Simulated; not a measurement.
## Ca₃Mg under strains and displacements

The calculation used DFT PBE, scalar-relativistic, plane waves, PAW.

Settings: cutoff 420 eV, Γ-centred mesh 12×12×4 on the computed 4-atom cell, Gaussian smearing of 0.10 eV; no spin polarisation.

Reference cell:

```yaml
crystal:
  lattice:
    - [3.81574, 0.00000, 0.00000]
    - [-1.90787, 3.30453, 0.00000]
    - [0.00000, 0.00000, 11.97962]
  atoms:
    - { symbol: Ca, position: [0.66667, 0.33333, 0.00000] }
    - { symbol: Ca, position: [0.00000, 0.00000, 0.27047] }
    - { symbol: Ca, position: [0.00000, 0.00000, 0.72953] }
    - { symbol: Mg, position: [0.66667, 0.33333, 0.50000] }
```

Each variant moves atoms of this cell by the vectors given, if any (Å), and then applies a symmetric strain (tensor components, Cartesian axes). The reference cell isn't relaxed at this level. Energies are per atom at zero smearing, counted from the lowest variant. Pressure is positive in compression.

1. strain (xx yy zz yz xz xy, %) -0.84 -0.84 5.16 0.00 0.00 0.00; moves: Ca2 (0.000, 0.000, -0.141); Ca3 (0.000, 0.000, 0.141)
2. strain (xx yy zz yz xz xy, %) -0.21 -0.21 -9.21 0.00 0.00 0.00; moves: Ca2 (0.000, 0.000, -0.141); Ca3 (0.000, 0.000, 0.141)
3. strain (xx yy zz yz xz xy, %) -4.52 -4.52 1.48 0.00 0.00 0.00; moves: Ca2 (0.000, 0.000, 0.085); Ca3 (0.000, 0.000, -0.085)

Question: Order the variants by energy, lowest first.

Answer: 1 (0.0 meV/atom), 3 (2.0 meV/atom), 2 (34.1 meV/atom).

Question: Order them by pressure, highest first.

Answer: 2 (2.50 GPa), 3 (1.69 GPa), 1 (-0.70 GPa).

Timing: 3 timed runs behind this (PBE single point; inputs of 4 atoms) took 17 to 19 s of wall time each, on one thread (processor not recorded). The program was a development build.
